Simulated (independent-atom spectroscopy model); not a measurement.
Electron backscattering and penetration of CeGeRh

Material: CeGeRh, density 8.872 g/cm³ (from a cell in the Crystallography Open Database). Monte Carlo simulation with 6000 electron tracks, free-atom Dirac elastic cross sections and the Joy-Luo stopping power; no straggling, secondaries or channelling.

Beam tilt 30° from the normal.

```
beam (keV)  backscatter coefficient  mean exit energy / beam energy  depth holding 99 % of tracks (nm)  median deposition depth (nm)  radius holding 90 % of exits (nm)
         3                     0.42                            0.73                                 59                            16                                 29
         7                     0.43                            0.74                                200                            56                                110
        30                     0.44                            0.75                               2000                           580                               1100
```

Run: 1.6 s of CPU time on 1 thread of Intel(R) Xeon(R) Processor @ 2.60GHz (shared host), peak memory 0.87 GiB.
